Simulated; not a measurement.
A starting guess for V2SiN:

```
CELL_PARAMETERS angstrom
      2.90815     0.00000     0.00000
     -1.45408     2.51853     0.00000
      0.00000     0.00000    12.84750
ATOMIC_POSITIONS crystal
  V  0.66667 0.33333 0.58557
  V  0.33333 0.66667 0.41443
  V  0.33333 0.66667 0.08557
  V  0.66667 0.33333 0.91443
  Si 0.66667 0.33333 0.25000
  Si 0.33333 0.66667 0.75000
  N  0.00000 0.00000 0.50000
  N  0.00000 0.00000 0.00000
```
Starting moments (μB, in the order of the atoms V V V V Si Si N N): 2.0 2.0 2.0 2.0 0.0 0.0 0.0 0.0.

Question: What pressure and largest force component does PBE (plane waves, PAW) find here?

Answer: -7.8 GPa and 0.56 eV/Å.

Question: Cell and atoms are relaxed under the start's symmetry. What changes?

Answer: The volume shrinks by 4.7 % and the energy changes by -38 meV/atom; space group P6_3/mmc. Structure at the end of this first relaxation, on a coarse k-mesh:
```
CELL_PARAMETERS angstrom
      2.92323     0.00000     0.00000
     -1.46161     2.53159     0.00000
      0.00000     0.00000    12.12126
ATOMIC_POSITIONS crystal
  V  0.66667 0.33333 0.58943
  V  0.33333 0.66667 0.41057
  V  0.33333 0.66667 0.08943
  V  0.66667 0.33333 0.91057
  Si 0.66667 0.33333 0.25000
  Si 0.33333 0.66667 0.75000
  N  0.00000 0.00000 0.50000
  N  0.00000 0.00000 0.00000
```

The start of the workflow was typed in or built on a structure type; neither database checked (COD, Materials Project) lists it. Whether it is the stable phase at ambient conditions was not checked. The PBE relaxation kept the symmetry of its start; its stability against distortions is not shown here. The workflow began spin-polarised and lost its moments.

Potentials: the earlier of the program's two PAW sets.
